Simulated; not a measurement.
KNbO₃ (tetragonal-perovskite type, space group P4mm)

```
KNbO3
1.0
    3.96956     0.00000     0.00000
    0.00000     3.96956     0.00000
    0.00000     0.00000     4.06633
Nb K O
1 1 3
Direct
  0.50000   0.50000   0.44847
  0.00000   0.00000   0.93357
  0.50000   0.50000   0.90587
  0.50000   0.00000   0.40904
  0.00000   0.50000   0.40904
```

The slice is a (010) plane (indices of the conventional cell) through the point (0.000, 0.500, 0.409) (fractional), spanned by u = [100] and v = [001] in vectors of this cell: u (3.97 Å) and v (4.07 Å, at 90° to u). It covers one period; positions are fractions (u, v).

Computed with PBEsol (plane waves to 420 eV, PAW, scalar-relativistic). k mesh 8×8×8. Inside the PAW spheres the values are not all-electron values, and peaks at nuclei hang on which shells count as valence. KNbO3 is run without spin polarisation. KNbO3 was relaxed with its symmetry unable to fall. This is a high-temperature form of KNbO3.

Problem. What is the valence density on the shortest Nb–O line in this plane (1.86 Å), at its minimum between the atoms?

Solution. 1.19 e/Å³.

Problem. What is the ELF at the density minimum of the shortest Nb–O line in this plane (1.86 Å)?

Solution. 0.3.

Problem. Predict the map of the electron localisation function (ELF) on the slice.

Solution. 
```
v \ u  0.00  0.13  0.26  0.39  0.52  0.65  0.78  0.91
-----  ----  ----  ----  ----  ----  ----  ----  ----
0.92      x  0.82  0.19  0.77  0.80  0.61  0.41  0.80
0.83   0.82  0.74  0.12  0.34  0.56  0.18  0.30  0.80
0.75   0.60  0.34  0.07  0.17  0.21  0.13  0.09  0.49
0.67   0.13  0.05  0.21  0.75  0.83  0.64  0.08  0.07
0.58   0.01  0.03  0.55  0.83     x  0.82  0.29  0.02
0.50   0.01  0.05  0.66  0.76     x  0.82  0.45  0.02
0.42   0.01  0.04  0.60  0.81     x  0.82  0.35  0.02
0.33   0.13  0.06  0.29  0.66  0.70  0.59  0.14  0.08
0.25   0.59  0.32  0.09  0.24  0.33  0.17  0.10  0.47
0.17   0.82  0.71  0.13  0.73  0.73  0.59  0.19  0.79
0.08      x  0.82  0.23  0.77     x  0.78  0.30  0.79
0.00      x  0.81  0.24  0.74     x  0.76  0.38     x
```

Values: electron localisation function (ELF). Points within 0.4 Å of a nucleus are blanked (x), as the pseudised field means little there.
